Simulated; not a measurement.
A starting guess for GeRh:

```yaml
crystal:
  lattice:
    - [5.14338, 0.00000, 0.00000]
    - [-2.57169, 4.45430, 0.00000]
    - [0.00000, 0.00000, 4.15027]
  atoms:
    - { symbol: Rh, position: [0.50000, 0.00000, 0.00000] }
    - { symbol: Rh, position: [0.50000, 0.50000, 0.00000] }
    - { symbol: Rh, position: [0.00000, 0.50000, 0.00000] }
    - { symbol: Ge, position: [0.00000, 0.00000, 0.00000] }
    - { symbol: Ge, position: [0.33333, 0.66667, 0.50000] }
    - { symbol: Ge, position: [0.66667, 0.33333, 0.50000] }
```

**Question.** What pressure does PBE (plane waves, PAW) find here?

**Answer.** 14.3 GPa.

**Question.** Cell and atoms are relaxed under the start's symmetry. What changes?

**Answer.** The volume grows by 6.9 % and the energy changes by -110 meV/atom; space group P6/mmm. Structure at the end of this first relaxation, on a coarse k-mesh:
```yaml
crystal:
  lattice:
    - [5.42228, 0.00000, 0.00000]
    - [-2.71114, 4.69583, 0.00000]
    - [0.00000, 0.00000, 3.99176]
  atoms:
    - { symbol: Rh, position: [0.50000, 0.00000, 0.00000] }
    - { symbol: Rh, position: [0.50000, 0.50000, 0.00000] }
    - { symbol: Rh, position: [0.00000, 0.50000, 0.00000] }
    - { symbol: Ge, position: [0.00000, 0.00000, 0.00000] }
    - { symbol: Ge, position: [0.33333, 0.66667, 0.50000] }
    - { symbol: Ge, position: [0.66667, 0.33333, 0.50000] }
```

The cell is a constructed one: a structure type filled with these elements; neither database checked (COD, Materials Project) lists it. COD files the formula under space group No. 62, so this cell is another polymorph or a model. Its standing as an ambient phase is unchecked. The PBE relaxation kept the symmetry of its start; its stability against distortions is not shown here. No spin polarisation was allowed.

Potentials: the later of the program's two PAW sets.
